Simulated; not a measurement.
InN (P6_3mc), relaxed with PBE (plane waves, PAW): a = 3.5732 Å, b = 3.5732 Å, c = 17.4508 Å, α = 90.00°, β = 90.00°, γ = 120.00°.

| Quantity | Value |
|---|---|
| gap (eV) | none |
| B₀ by P(V) fit (GPa) | 121 |

### Question
The same phase is relaxed and computed with HSE06 in the same code. What are the cell and these values now?

### Answer
a = b = 3.528 Å, c = 17.216 Å, α = β = 90.00°, γ = 120.00°.

- gap (eV): 0.57
- B₀ by P(V) fit (GPa): 144

Built on a structure type that need not be the filed one of that space group: InN, P6_3mc (Pearson symbol hP12). Not the usual ambient phase: InN, P6_3mc (Pearson symbol hP12). All cells were relaxed under the symmetry of their starts (and spin orders); stability against distortions was not tested throughout. Scalar-relativistic: spin–orbit coupling is off unless named, which matters more the heavier the elements.

Potentials: the later of the program's two PAW sets.

The program is a plane-wave DFT code.
